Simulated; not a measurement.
The start is a generated cell, Zr built in the AFLOW prototype A_hR1_166_a (A_i). The cell and all atomic positions are relaxed at zero pressure with PBE (plane waves to 420 eV, PAW, scalar-relativistic). The first steps use a coarse 11×11×11 k-mesh.

Starting cell:
```
CELL_PARAMETERS angstrom
      2.18254     1.26009     1.40867
     -2.18254     1.26009     1.40867
      0.00000    -2.52018     1.40867
ATOMIC_POSITIONS crystal
  Zr 0.00000 0.00000 0.00000
```

### Question
How large is the pressure on the unrelaxed cell, and of which sign?

### Answer
+2.6 GPa (positive: the cell is compressed).

### Question
Does the structure survive the relaxation? Give the final space group.

### Answer
The space group goes from R-3m (No. 166) to Im-3m (No. 229); the end is bcc (W type), with 1 atom in the primitive cell.

### Question
By how much does the energy per atom fall from start to end?

### Answer
0.54 eV/atom.

### Question
How does the volume per atom move from start to end?

### Answer
-1.8 %, from 23.24 to 22.82 Å³/atom.

### Question
How do the shortest distances between atoms change?

### Answer
The closest pairs of elements (up to four, under 3.6 Å), start → end: Zr–Zr 2.89 → 3.09 Å.

### Question
Give the final cell and atomic positions.

### Answer

```cif
data_Zr2
_chemical_formula_sum 'Zr2'
_space_group_name_H-M_alt 'Im-3m'
_space_group_IT_number 229
_space_group_name_Hall '-I 4 2 3'
_cell_length_a 3.57348
_cell_length_b 3.57348
_cell_length_c 3.57348
_cell_angle_alpha 90.000
_cell_angle_beta 90.000
_cell_angle_gamma 90.000
loop_
_atom_site_label
_atom_site_type_symbol
_atom_site_symmetry_multiplicity
_atom_site_Wyckoff_symbol
_atom_site_fract_x
_atom_site_fract_y
_atom_site_fract_z
_atom_site_occupancy
Zr1 Zr 2 a 0.00000 0.00000 0.00000 1
```
(The calculation used a cell of 1 atom; values per cell refer to that cell.)

Final values are on a 18×18×18 k-mesh of the relaxed cell. No spin polarisation in the result.

The run could not lose the symmetry of its start.

This is a known allotrope of Zr, reached from a generated start. Known forms of Zr include space group No. 194.
